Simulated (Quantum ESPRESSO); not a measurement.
Field gradients of LiTaF6 from a PBE PAW density (pw.x of a modified build of Quantum ESPRESSO, JTH datasets) with the all-electron reconstruction of Petrilli and co-workers, 22.5 Ha, k-mesh 5×5×5 through Γ:

```
LiTaF6
1.0
    0.00000     3.93189     3.81510
    3.93189     0.00000     3.81510
    3.93189     3.93189     0.00000
Li Ta F
1 1 6
Direct
  0.50000   0.50000   0.50000
  0.00000   0.00000   0.00000
  0.75671   0.24329   0.24329
  0.24329   0.75671   0.75671
  0.24329   0.75671   0.24329
  0.75671   0.24329   0.75671
  0.25002   0.25002   0.74998
  0.74998   0.74998   0.25002
```
The cell was made here from a computed Materials Project entry: strained by -2 % along the cube axis and by +1 % across it, atoms relaxed (PBE without dispersion, pw.x of Quantum ESPRESSO, symmetry kept). The parent is LiTaF6 in Fm-3m; whether this form has been observed was not checked. Stability against distortions was not tested. The run has no spin polarisation.

Vzz is the sum of three terms, each taken along its main axis: the smooth valence density, the ions (nucleus and frozen core) with the augmentation charges of all other spheres, and the all-electron minus smooth density in the atom's own sphere. The split hangs on the datasets.  Cores are frozen. Against all-electron runs on small test molecules, this scheme's |Vzz| missed by −6 to +4 % (−29 % in KF) on F. Ta had no test against all-electron runs. Spin–orbit coupling is left out, a limit on Ta.

| site | smooth valence density | ions and other spheres | own sphere | Vzz (a.u.) |
|---|---|---|---|---|
| Ta (atom 2) | -0.009 | 0.010 | (withheld) | (withheld) |
| F1 (atoms 3, 4, 5, 6) | -0.375 | 0.491 | (withheld) | (withheld) |
| F2 (atoms 7, 8) | -0.381 | 0.499 | (withheld) | (withheld) |

**Question.** What belongs in the gaps?

**Answer.** 
- Ta (atom 2), own sphere: -0.092
- Ta (atom 2), Vzz (a.u.): -0.091
- F1 (atoms 3, 4, 5, 6), own sphere: 0.423
- F1 (atoms 3, 4, 5, 6), Vzz (a.u.): 0.539
- F2 (atoms 7, 8), own sphere: 0.420
- F2 (atoms 7, 8), Vzz (a.u.): 0.539
